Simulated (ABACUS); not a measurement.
Consider a self-consistent single point of Ge (P6_3/mmc, 8 atoms in the cell; from Materials Project mp-1091415, changed as shown).

```xyz
8
Lattice="4.0816 0.0000 0.0000 -2.0408 3.5348 0.0000 0.0000 0.0000 13.4148" Properties=species:S:1:pos:R:3 pbc="T T T"
Ge     0.0000     0.0000     5.4578
Ge     0.0000     0.0000     7.9570
Ge     0.0000     0.0000    12.1652
Ge     0.0000     0.0000     1.2496
Ge     0.0000     2.3565     4.6155
Ge     2.0408     1.1783     8.7993
Ge     2.0408     1.1783    11.3229
Ge     0.0000     2.3565     2.0919
```

Method: LDA (PW92), PseudoDojo 0.4 standard norm-conserving LDA (tails mended) pseudopotentials (plane waves; ABACUS 3.10.1).

ABACUS settings:

```
setting                                                               value
---------------  ----------------------------------------------------------
KPT                                                       Gamma 5 5 1 0 0 0
basis_type                                                               pw
dft_functional                                                        PWLDA
ecutwfc                                                               78 Ry
smearing_method                                                          mp
smearing_sigma                                                0.00367493 Ry
potentials       PseudoDojo 0.4 standard norm-conserving LDA (tails mended)
symmetry                                                                  1
symmetry_prec                                                         1e-05
ks_solver                                                      dav_subspace
scf_nmax                                                                100
scf_thr                                                          1.0e-09 Ry
mixing_type                                                           pulay
mixing_beta                                                             0.7
```

Results:

- Number of valence electrons = 112
- Number of bands = 68
- Number of k-points after the program's reduction = 5
- Number of plane waves (most at a k-point) = 15217
- Number of SCF iterations = 8
- FFT grid = 45 × 45 × 144
- Free energy E − TS = -19425.1357 eV
- Pressure = -4.81 GPa
- Largest force (vector length) = 0.110 eV/Å

Forces (eV/Å):
```
atom     Fx     Fy      Fz
----  -----  -----  ------
Ge1   0.000  0.000   0.110
Ge2   0.000  0.000  -0.110
Ge3   0.000  0.000   0.110
Ge4   0.000  0.000  -0.110
Ge5   0.000  0.000  -0.052
Ge6   0.000  0.000   0.052
Ge7   0.000  0.000  -0.052
Ge8   0.000  0.000   0.052
```

Stress (GPa, positive for compression):
```
-4.10   0.00   0.00
 0.00  -4.10   0.00
 0.00   0.00  -6.24
```

For comparison: a first run was changed to give this one (volume scaled by 1.06), and from it to this one the free energy rises by 27.6 meV/atom, the pressure goes from -1.51 to -4.81 GPa and the largest force moves little (0.106 to 0.110 eV/Å).

The structure comes from a collection of computed structures, made at another level of theory; the collection holds predicted forms beside known ones. No clean gap shows at this smearing width and mesh (spacing up to 0.47 Å⁻¹); the mesh is coarse for partly filled bands, so the values carry mesh errors. Semi-local functionals can close small gaps.

Cost on one core: about 2.2 core-minutes (a rough figure).

“Tails mended”: in these copies of the files the far tail of each local potential was reset to the Coulomb form.
